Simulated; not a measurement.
Q: Each is relaxed and computed with an electronic-structure code at the PBEsol level (PAW). Which is the only metal?
(A) WC, P-6m2 (W on 1a, C on 1f)
(B) SiGeC2, P-4m2 (Si on 1a, C on 2g, Ge on 1c)
(C) B4C, Cm (Pearson symbol mS30)
(D) WO3, ReO3 type

A: A, WC, P-6m2 (W on 1a, C on 1f). WC: metal; B4C: gap 2.82 eV (indirect); WO3: gap 0.59 eV (indirect); SiGeC2: gap 1.38 eV (indirect). Typed or built starts, not in the databases checked: SiGeC2, P-4m2 (Si on 1a, C on 2g, Ge on 1c). Standing as an ambient phase not checked: B4C, Cm (Pearson symbol mS30); WO3, ReO3 type. Unstable at this level: WO3, ReO3 type. All cells were relaxed under the symmetry of their starts (and spin orders); stability against distortions was not tested throughout. Rows with no word on spin ran without spin polarisation. Scalar-relativistic: spin–orbit coupling is off unless named, which matters more the heavier the elements.

Potentials: the earlier of the program's two PAW sets. The files were generated under PBE; for other functionals the program regenerates the frozen cores, and for LDA and PBEsol the local potential too.
